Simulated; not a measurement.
Data sheet: MnO₂ (DFT)

MnO2:
```yaml
crystal:
  lattice:
    - [2.82911, 0.00000, 0.00000]
    - [0.00000, 4.50422, 0.00000]
    - [0.00000, 0.00000, 9.18608]
  atoms:
    - { symbol: Mn, position: [0.50000, 0.72531, 0.63571] }
    - { symbol: Mn, position: [0.00000, 0.77469, 0.36429] }
    - { symbol: Mn, position: [0.00000, 0.22531, 0.86429] }
    - { symbol: Mn, position: [0.50000, 0.27469, 0.13571] }
    - { symbol: O, position: [0.50000, 0.43976, 0.78067] }
    - { symbol: O, position: [0.00000, 0.06024, 0.21933] }
    - { symbol: O, position: [0.00000, 0.93976, 0.71933] }
    - { symbol: O, position: [0.50000, 0.56024, 0.28067] }
    - { symbol: O, position: [0.50000, 0.03935, 0.96382] }
    - { symbol: O, position: [0.00000, 0.46065, 0.03618] }
    - { symbol: O, position: [0.00000, 0.53935, 0.53618] }
    - { symbol: O, position: [0.50000, 0.96065, 0.46382] }
```
The run is spin-polarised; directions of the spins, atom by atom: ↑ ↓ ↓ ↑ 0 0 0 0 0 0 0 0.

Space group Pnma (No. 62); conventional cell a = 9.186 Å, b = 2.829 Å, c = 4.504 Å, α = 90.00°, β = 90.00°, γ = 90.00°.

Method: the unnamed program at the PBEsol level (PAW). Geometry: relaxed at this level of theory. Other levels are named where they apply.

### Cell and energy

```
Property                                                      Result
-----------------------------------------------------  -------------
Volume per atom                                              9.75 Å³
Density                                                   4.93 g/cm³
Formation energy from the elements (no fitted shifts)  -1.68 eV/atom
```

### Electronic structure

```
Quantity                                                                                                        Value
-----------------------  --------------------------------------------------------------------------------------------
Band gap                                                                                             0.63 eV (nearly direct)
Valence-band maximum                            at Y (k = 0.000, 0.500, 0.000 in fractions of the reciprocal vectors)
Conduction-band minimum  near Y (k = 0.000, 0.495, 0.000 in fractions of the reciprocal vectors) (2 equivalent valleys)
```

### Magnetism

```
Property                    Value
--------------  -----------------
Magnetic order  antiferromagnetic
Net moment       0.00 μB per atom
```

### Mechanics

```
Quantity                              Value
----------------------------------  -------
Bulk modulus (Birch–Murnaghan fit)  125 GPa
Pressure derivative B′                  2.5
```

### Dielectric response

```
Property                                                            Value
----------------------------------------  -------------------------------
Electronic dielectric constant ε∞ (DFPT)  12.9 (xx), 8.65 (yy), 13.8 (zz)
Born charges (a third of the trace)          Mn +4.72, O -2.51 to -2.21 e
```

The first step of the workflow began from a Materials Project structure, measured or hypothetical; the Crystallography Open Database files this formula in space group No. 62, but the cells were not matched. It is not the phase usual at ambient conditions (space group No. 136). The PBEsol relaxation kept the symmetry of its start, as lowered by the spin order; whether a distortion lowers the energy is not shown. The final state is antiferromagnetic, chosen from 4 collinear starts compared on coarse meshes (ties went to the first, and starts can fall back to one state), not a proven ground state. No Hubbard U is applied. Point labels and valley counts follow the cell and symmetry of the run, lower than the named group. The references are the lowest solids computed at this level, not always the standard phases (solids in place of the gases).

Potentials: the later of the program's two PAW sets.
